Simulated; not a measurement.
SnO2:
```yaml
crystal:
  lattice:
    - [4.70286, 0.00000, 0.00000]
    - [0.00000, 5.69517, 0.00000]
    - [0.00000, 0.00000, 5.20466]
  atoms:
    - { symbol: Sn, position: [0.50000, 0.66729, 0.75000] }
    - { symbol: Sn, position: [0.50000, 0.33271, 0.25000] }
    - { symbol: Sn, position: [0.00000, 0.83271, 0.25000] }
    - { symbol: Sn, position: [0.00000, 0.16729, 0.75000] }
    - { symbol: O, position: [0.73101, 0.60492, 0.07765] }
    - { symbol: O, position: [0.26899, 0.39508, 0.92235] }
    - { symbol: O, position: [0.76899, 0.89508, 0.57765] }
    - { symbol: O, position: [0.23101, 0.10492, 0.42235] }
    - { symbol: O, position: [0.23101, 0.89508, 0.92235] }
    - { symbol: O, position: [0.76899, 0.10492, 0.07765] }
    - { symbol: O, position: [0.26899, 0.60492, 0.42235] }
    - { symbol: O, position: [0.73101, 0.39508, 0.57765] }
```

x, y and z are the axes in which the lattice vectors are written.

### Question
Give the high-frequency dielectric tensor and the Born effective charge tensors of the independent atoms from DFPT, LDA (plane waves, PAW).

### Answer

ε∞:
```
4.60  0.00  0.00
0.00  4.65  0.00
0.00  0.00  4.75
```
Z* of atom 1 (Sn), rows: field, columns: displacement, in e:
```
 4.16   0.00  -0.20
 0.00   4.31   0.00
-0.06   0.00   4.41
```
Z* of atom 5 (O), rows: field, columns: displacement, in e:
```
-2.08  -0.56  -0.47
-0.64  -2.16   0.00
-0.40   0.11  -2.20
```

Space group Pbcn. This is a known high-pressure phase of the composition, computed here at zero pressure and temperature. The cell was relaxed with LDA under the symmetry of its start; phonons on a q-mesh show no instability. Scalar-relativistic: spin–orbit coupling is off unless named, which matters more the heavier the elements.

Potentials: the later of the program's two PAW sets.
